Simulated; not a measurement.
A run. Input:

Input:
```yaml
crystal:
  lattice:
    - [0.0, 2.715, 2.715]
    - [2.715, 0.0, 2.715]
    - [2.715, 2.715, 0.0]
  atoms:
    - { symbol: Si, position: [0.5, 0.5, 0.5] }
    - { symbol: Si, position: [0.75, 0.75, 0.75] }
kpoints:
  mp_grid: { grid: [8, 8, 8] }
hamiltonian:
  xc: r2scan
  pseudopotentials: { paw: { folder: ./paw }, kind: paw }
scf:
  occupations: { method: gaussian, width: 0.05 }
relax:
  f_tol: 0.02
  max_steps: 150
  cell: {}
output: { eigenvalues: true }
```

Output (shortened):

```
Pseudopotential: Si, paw, valence charge 4
Functional definition: r2SCAN
Crystal: 2 atoms, lattice volume = 40.026 Å³
Basis set: ecut = 500 eV, 965 PW (Γ), exchange–correlation on 120×120×120 points (64 copies of the dense FFT grid, shifted against one another)
Bands: 8, of which v1, the nominal top of the filled ones, is band 4 counted from 1 (3 counted from 0)
Symmetry: 48 space group operations
Space group: Fd-3m (ITA 227), of the structure as read, at distance tolerance 3.4e-5 Å
k-points: 29 of 512
SCF iter   1: F=—  HF=-1278.108979 eV  |F-HF|=—  |Δ(HF+E_count)|=         —  Δρ=4.62e-2  dr2=7.41e-1  dr2_τ=1.35e-2  ethr=3.10e-3  ⟨swp⟩=6.4  Hψ=2196  notcnv=0
preconditioner: auto → none
SCF iter   2: F=—  HF=-1278.108743 eV  |F-HF|=—  |Δ(HF+E_count)|=   2.36e-4  Δρ=2.23e-2  dr2=1.52e-1  dr2_τ=4.30e-4  ethr=3.10e-3  ⟨swp⟩=2.8  Hψ=657  notcnv=0
SCF iter   3: F=—  HF=-1278.128463 eV  |F-HF|=—  |Δ(HF+E_count)|=   1.97e-2  Δρ=1.50e-3  dr2=5.62e-4  dr2_τ=4.22e-6  ethr=1.90e-3  ⟨swp⟩=2.0  Hψ=351  notcnv=0
SCF iter   4: F=—  HF=-1278.128840 eV  |F-HF|=—  |Δ(HF+E_count)|=   3.77e-4  Δρ=1.68e-4  dr2=7.26e-6  dr2_τ=9.85e-8  ethr=7.02e-6  ⟨swp⟩=2.4  Hψ=360  notcnv=0
SCF iter   5: F=—  HF=-1278.128846 eV  |F-HF|=—  |Δ(HF+E_count)|=   6.30e-6  Δρ=2.05e-5  dr2=2.51e-7  dr2_τ=2.70e-9  ethr=9.07e-8  ⟨swp⟩=2.0  Hψ=348  notcnv=0
SCF iter   6: F=-1278.128846 eV  HF=-1278.128846 eV  |F-HF|=6.16e-10  |Δ(HF+E_count)|=   7.23e-8  Δρ=1.47e-6  dr2=6.20e-10  dr2_τ=1.57e-11  ethr=1.25e-9  ⟨swp⟩=6.1  Hψ=1342  notcnv=0
SCF 1 converged in 6 iterations: F = -1278.128846 eV  dr2 = 6.20e-10
relax step   1: F+E_penalty+E_count = -1278.12884626 eV  Δ(F+E_penalty+E_count) = +0.000e0 eV  max|allowed force component| = 1.388e-17 eV/Å  Δτ_max = 0.0000 Å  P = +0.769 GPa  Ω = 40.026 Å³  (6 SCF iters, dr2 threshold 1.00e-7 eV, accepted)
Crystal: 2 atoms, lattice volume = 40.275 Å³
iter 1 solved again at ethr=7.23e-7 eV; its pass at ethr=3.10e-3 eV (dr2=5.79e-5 eV) is discarded
SCF iter   1: F=—  HF=-1278.129416 eV  |F-HF|=—  |Δ(HF+E_count)|=         —  Δρ=3.30e-4  dr2=6.16e-5  dr2_τ=1.18e-5  ethr=7.23e-7  ⟨swp⟩=2.6  Hψ=2270  notcnv=0
preconditioner: auto → none
SCF iter   2: F=—  HF=-1278.129533 eV  |F-HF|=—  |Δ(HF+E_count)|=   1.17e-4  Δρ=1.70e-4  dr2=1.49e-5  dr2_τ=4.70e-8  ethr=7.23e-7  ⟨swp⟩=2.4  Hψ=349  notcnv=0
SCF iter   3: F=—  HF=-1278.129532 eV  |F-HF|=—  |Δ(HF+E_count)|=   1.15e-6  Δρ=2.40e-5  dr2=3.41e-7  dr2_τ=2.40e-9  ethr=1.86e-7  ⟨swp⟩=2.0  Hψ=348  notcnv=0
SCF iter   4: F=-1278.129531 eV  HF=-1278.129531 eV  |F-HF|=1.64e-9  |Δ(HF+E_count)|=   3.96e-8  Δρ=4.53e-6  dr2=9.77e-9  dr2_τ=1.26e-10  ethr=2.50e-9  ⟨swp⟩=5.4  Hψ=1257  notcnv=0
SCF 2 converged in 4 iterations: F = -1278.129531 eV  dr2 = 9.77e-9
relax step   2: F+E_penalty+E_count = -1278.12953147 eV  Δ(F+E_penalty+E_count) = -6.852e-4 eV  max|allowed force component| = 6.129e-17 eV/Å  Δτ_max = 0.0000 Å  P = +0.155 GPa  Ω = 40.275 Å³  energy of the carried Pulay correction = -2.964e-5 eV  (4 SCF …
Crystal: 2 atoms, lattice volume = 40.338 Å³
iter 1 solved again at ethr=5.10e-8 eV; its pass at ethr=3.10e-3 eV (dr2=4.08e-6 eV) is discarded
SCF iter   1: F=—  HF=-1278.129547 eV  |F-HF|=—  |Δ(HF+E_count)|=         —  Δρ=8.73e-5  dr2=4.32e-6  dr2_τ=7.56e-7  ethr=5.10e-8  ⟨swp⟩=2.4  Hψ=2247  notcnv=0
preconditioner: auto → none
SCF iter   2: F=—  HF=-1278.129555 eV  |F-HF|=—  |Δ(HF+E_count)|=   7.76e-6  Δρ=4.50e-5  dr2=1.04e-6  dr2_τ=3.29e-9  ethr=5.10e-8  ⟨swp⟩=2.4  Hψ=348  notcnv=0
SCF iter   3: F=-1278.129555 eV  HF=-1278.129555 eV  |F-HF|=4.38e-9  |Δ(HF+E_count)|=   5.76e-8  Δρ=6.12e-6  dr2=2.17e-8  dr2_τ=1.50e-10  ethr=7.50e-10  ⟨swp⟩=3.8  Hψ=1206  notcnv=0
SCF 3 converged in 3 iterations: F = -1278.129555 eV  dr2 = 2.17e-8
relax step   3: F+E_penalty+E_count = -1278.12955491 eV  Δ(F+E_penalty+E_count) = -2.344e-5 eV  max|allowed force component| = 3.354e-17 eV/Å  Δτ_max = 0.0000 Å  P = +0.002 GPa  Ω = 40.338 Å³  energy of the carried Pulay correction = -3.712e-5 eV  (3 SCF …
Crystal: 2 atoms, lattice volume = 40.338 Å³
iter 1 solved again at ethr=1.12e-7 eV; its pass at ethr=3.10e-3 eV (dr2=8.93e-6 eV) is discarded
SCF iter   1: F=—  HF=-1278.129606 eV  |F-HF|=—  |Δ(HF+E_count)|=         —  Δρ=8.54e-6  dr2=2.30e-8  dr2_τ=3.15e-9  ethr=1.12e-7  ⟨swp⟩=3.2  Hψ=2945  notcnv=0
preconditioner: auto → none
SCF iter   2: F=—  HF=-1278.129606 eV  |F-HF|=—  |Δ(HF+E_count)|=   1.92e-7  Δρ=3.97e-6  dr2=3.65e-9  dr2_τ=8.62e-11  ethr=2.87e-10  ⟨swp⟩=2.3  Hψ=352  notcnv=0
SCF iter   3: F=-1278.129606 eV  HF=-1278.129606 eV  |F-HF|=1.51e-10  |Δ(HF+E_count)|=   6.68e-9  Δρ=4.38e-7  dr2=9.35e-12  dr2_τ=1.96e-12  ethr=1.00e-12  ⟨swp⟩=6.1  Hψ=1443  notcnv=0
SCF 4 converged in 3 iterations: F = -1278.129606 eV  dr2 = 9.35e-12
relax step   4: F+E_penalty+E_count = -1278.12960598 eV  Δ(F+E_penalty+E_count) = -5.108e-5 eV  max|allowed force component| = 3.701e-17 eV/Å  Δτ_max = 0.0000 Å  P = +0.002 GPa  Ω = 40.338 Å³  stress off target by 2.01e-3 GPa  SCF on the basis re-selected at …
basis re-selected at this cell: Δ(F+E_penalty+E_count) = -5.108e-5 eV, ΔP = +0.000 GPa vs the last step
the relaxation is at rest under the 48 symmetry operations that the run kept from its start: a minimum is not shown …
SCF converged after 3 iterations
Stability not checked: this state was not tested for a lower state beside it, because too few of the mixer's solves of this state at the end of the SCF gave a …
Free energy (F): -1278.129606 eV
Harris-Foulkes:  -1278.129606 eV  (|F-HF|=1.51e-10)
Internal energy: -1278.129606 eV  (E = F + TS)
E sigma→0 (E₀):  -1278.129606 eV
Fermi energy:    6.474136 eV
--- Per-component energies (eV) ---
  E_band       = 6.334643
  E_kinetic    = 81.298239
  E_local      = -48.465338  (includes V_loc(G=0)·N_el)
  E_nonlocal   = 44.219711
  E_hartree    = 14.993551
  E_xc         = -105.288203
  E_vxc        = -101.418435  (∫ρ·V_xc dr)
  E_paw        = -1036.764380  (= ΣΔE_a)
  E_vpaw       = -3.216221  (= ΣTr[D̂ρ^β])
  E_aug_tail   = 0.000029  (compensation charges beyond the density's cutoff)
  E_vtau       = 3.929563  (kinetic-family band-sum trace: ∫τ·v_τ [+ j·A + Jᵃ·Aᵃ] dr)
  E_ewald      = -227.970350
  E_core_change = -0.152866  (= ΣΔE_core)
  E_smearing   =  0.000000  (= −TS)
  E_closure    = 0.000000  (closes the sum)
  Σ components = -1278.129606   (vs F -1278.129606, Δ=0.00e0)
  [band-id]    e_kinetic+e_local+e_nonlocal+2·e_hartree+e_vxc+e_vpaw+e_augmentation_tail+e_vtau = 6.334650   (vs E_band 6.334643, Δ=6.65e-6)
--- Forces (eV/Å), atoms counted from 1 ---
  atom   1  Si     0.00000000     0.00000000     0.00000000
  atom   2  Si     0.00000000     0.00000000     0.00000000
  max |Σ_I F_I| component: 3.70e-17 eV/Å
--- Stress (GPa, compression-positive) ---
        0.002008       0.000000       0.000000
        0.000000       0.002008       0.000000
        0.000000       0.000000       0.002008
  P = ⅓ Tr σ = 0.0020 GPa (0.020 kbar)
--- Band table (eV; the first three rows and the last of 29) ---
  k-point 0: bands = ["-6.4183", "6.0693", "6.0693", "6.0693", "8.8071", "8.8071", "8.8071", "9.9560"]
  k-point 1: bands = ["-6.2047", "4.4307", "5.7644", "5.7644", "8.8372", "9.2547", "9.2547", "11.2715"]
  k-point 2: bands = ["-5.5819", "2.0035", "5.2655", "5.2655", "8.3992", "9.8064", "9.8064", "13.5538"]
  k-point 28: bands = ["-1.9073", "-1.9073", "2.0646", "2.0646", "10.6588", "10.6588", "11.4553", "11.4553"]
--- Relaxed structure (3 steps of the walk, 3 accepted, 1 SCFs on fresh bases) ---
  F+E_penalty+E_count = -1278.12960598 eV   max|allowed force component| = 3.701e-17 eV/Å   (the final SCF, on the basis selected at the relaxed cell)
  cell:  # Å, volume = 40.3378 Å³
    - [0.0, 2.7220375677156197, 2.7220375677156197]
    - [2.7220375677156197, 0.0, 2.7220375677156197]
    - [2.7220375677156197, 2.7220375677156197, 0.0]
  atoms:
    - { symbol: Si, position: [0.5, 0.5, 0.5] }
    - { symbol: Si, position: [0.7499999999999999, 0.7499999999999999, 0.7499999999999999] }
```

Cost: around 6 core-seconds (rough) on shared cores.

Symmetry was held in the r²SCAN relaxation.

Potentials: the earlier of the program's two PAW sets. The files were generated under PBE; for other functionals the program regenerates the frozen cores, and for LDA and PBEsol the local potential too.

The program is a plane-wave DFT code.
